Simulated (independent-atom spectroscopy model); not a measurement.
Calculated for a thin film: kinematic factor at the mean atomic weight, Rutherford cross section in the laboratory frame with L'Ecuyer screening, area = atoms × cross section. Energy loss, isotope splitting and nuclear resonances are left out, resolution is ideal, and atoms about as light as the ion give no peak. Conditions: 2 MeV ⁴He ions, scattering angle 170°.

Q: Every element of the compound shows at least one peak. Which elements are present, and in what ratio?

```
energy (keV)  relative intensity
         505                 8.8
        1403               100.0
        1504                51.3
```

In this model the signal per atom, relative to the largest, is 0.0428 for the peak at 505, 0.649 for the peak at 1403, 1.00 for the peak at 1504.

A: Sc₃FeC₄. Assignments: 505 C, 1403 Sc, 1504 Fe. Intensity over signal per atom gives C 8.8/0.0428 ≈ 210, Sc 100.0/0.649 ≈ 150, Fe 51.3/1.00 ≈ 51, in the ratio 4 : 3 : 1.
